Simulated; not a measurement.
YB2 in space group P6/mmm (No. 191; Y on 1a, B on 2d) under volume change, PBE in a plane-wave PAW code, shape and atoms relaxed at each volume.

```
V (Å³/atom)  E − E(relaxed) (meV/atom)  P (GPa)
-----------  -------------------------  -------
11.008                            58.4    18.56
11.371                            24.7    11.45
11.734                             5.9     5.31
12.096                             0.0     0.00
12.459                             5.3    -4.59
12.822                            20.3    -8.56
13.185                            43.7   -11.99
```

**Question.** What does a third-order Birch–Murnaghan fit give for V₀, B₀ and B′?

**Answer.** V₀ = 12.10 Å³/atom, B₀ = 164 GPa, B′ = 3.8.

The workflow started from an entry of the Crystallography Open Database (COD). Whether it is the stable phase at ambient conditions was not checked. Symmetry was held in the PBE relaxation; its stability against distortions is not shown here. The run is not spin-polarised.

Potentials: the later of the program's two PAW sets.
